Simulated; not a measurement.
**A decomposition energy, worked out: BAs**

Computed with DFT PBE, scalar-relativistic, plane waves, PAW. All cells share a 420 eV cutoff and Γ-centred k meshes spaced at most about 0.3 Å⁻¹ (about 0.25 or finer for metals, 2π included). No spin polarisation.

Formation energies are uncorrected and refer to the elements' standard structures at the same level.

Temperature and zero-point effects are left out. The reference form of As is held partly by dispersion forces, which this level lacks.

A trial structure of BAs (reached from: 4-connected net, two elements alternating; relaxed: space group P4_12_12 (No. 92), a = 5.827 Å, c = 3.293 Å) has a formation energy of 0.467 eV/atom. At its composition the lowest mixture among the elements and 2 reference phases computed alike (others may be missing) consists of these:

```tsv
phase	source	ΔE_f (eV/atom)
As (solid)	element	-0.001
B6As (R-3m)	Materials Project	-0.174
```

The lowest database cell of As (-0.001) lies slightly below the reference, hence the non-zero entry.

Question: Write the balanced decomposition and find its energy per atom, per formula unit and per mole of formula units.

Answer: Balancing B and As gives 6 BAs → 5 As + B6As. The left side holds 12 atoms, and the products take 5/12 (As) and 7/12 (B6As) of them. The mixture therefore lies at 5/12 × (-0.001) + 7/12 × (-0.174) = -0.102 eV/atom. The reaction energy is -0.102 − (0.467) = -0.569 eV/atom. Times 2 atoms that is -1.138 eV per BAs, and times 96.485 it is -110 kJ per mole of BAs. Decomposition is downhill, so the trial structure is unstable against this mixture.
